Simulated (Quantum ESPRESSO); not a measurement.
**Quadrupole interaction in Cs₂O₂**

```yaml
crystal:
  lattice:
    - [-2.16685, 3.21868, 3.77883]
    - [2.16685, -3.21868, 3.77883]
    - [2.16685, 3.21868, -3.77883]
  atoms:
    - { symbol: Cs, position: [0.25356, 0.25356, 0.00000] }
    - { symbol: Cs, position: [0.74644, 0.74644, 0.00000] }
    - { symbol: O, position: [0.61720, 0.00000, 0.61720] }
    - { symbol: O, position: [0.38280, 0.00000, 0.38280] }
```
The geometry is a computed Materials Project entry, not a measured one. It is Cs2O2 in Immm; whether this form has been observed was not checked. Stability against distortions was not tested. Forces on the atoms reach 0.10 eV/Å at this level.

Convention: |Vzz| is the largest principal value, η_Q = (Vxx − Vyy)/Vzz, |C_Q| = |eQVzz/h|. Cores are frozen. Against all-electron runs on small test molecules, this scheme's |Vzz| missed by −2 to +6 % on O. Cs had no test against all-electron runs. Spin–orbit coupling is left out, a limit on Cs.

Quadrupole moments taken as inputs (sizes, barn, from the tables of PySCF and pymatgen): ¹³³Cs 0.00343, ¹⁷O 0.0256.

Problem. What do the calculations give at each independent site (field gradients by a PBE PAW density (pw.x of a modified build of Quantum ESPRESSO, JTH datasets) with the all-electron reconstruction of Petrilli and co-workers, 22.5 Ha, k-mesh 6×6×6 through Γ)?

Solution. 
```
site             site symmetry  Vzz (a.u.)   η_Q    ∣C_Q∣ (MHz)
---------------  -------------  ----------  ----  -------------
Cs (atoms 1, 2)            mm2      -0.050  0.45  0.040 (¹³³Cs)
O (atoms 3, 4)             m2m       2.980  0.05     17.9 (¹⁷O)
```
